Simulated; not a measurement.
AlBN2:
```cif
data_Al2B2N4
_chemical_formula_sum 'Al2 B2 N4'
_space_group_name_H-M_alt 'P 1'
_space_group_IT_number 1
_cell_length_a 4.78113
_cell_length_b 4.78113
_cell_length_c 4.78113
_cell_angle_alpha 129.387
_cell_angle_beta 129.387
_cell_angle_gamma 74.389
loop_
_space_group_symop_operation_xyz
  'x, y, z'
loop_
_atom_site_label
_atom_site_type_symbol
_atom_site_fract_x
_atom_site_fract_y
_atom_site_fract_z
_atom_site_occupancy
Al1 Al 0.75000 0.25000 0.50000 1
Al2 Al 0.00000 0.00000 0.00000 1
B1 B 0.25000 0.75000 0.50000 1
B2 B 0.50000 0.50000 0.00000 1
N1 N 0.18185 0.12500 0.55685 1
N2 N 0.87500 0.43185 0.05685 1
N3 N 0.56815 0.62500 0.44315 1
N4 N 0.37500 0.81815 0.94315 1
```

Relaxed with PBEsol.

Task: Decompose the optical modes at the zone centre into irreducible representations, and say which are infrared and Raman allowed.

Result: Point group -42m: Γ_opt = A1 + 2A2 + 3B1 + 3B2 + 6E. Infrared: B2, E. Raman: A1, B1, B2, E.

Task: Assign frequencies (DFPT, PBEsol (plane waves, PAW); without the LO–TO term).

Result: E 403, B2 447, B1 455, E 561, E 690, A2 725, A1 729, E 735, E 760, B2 768, A2 806, B2 817, B1 822, E 867, B1 869 cm⁻¹.

Subscripts of B labels follow the axes of the standard setting.

Space group I-42d (chalcopyrite). The start of the workflow was typed in or built on a structure type; neither database checked (COD, Materials Project) lists it. Its standing as an ambient phase is unchecked. Symmetry was held in the PBEsol relaxation; of distortions, only those at the zone centre were tested.

Potentials: the earlier of the program's two PAW sets. The files were generated under PBE; for other functionals the program regenerates the frozen cores, and for LDA and PBEsol the local potential too.
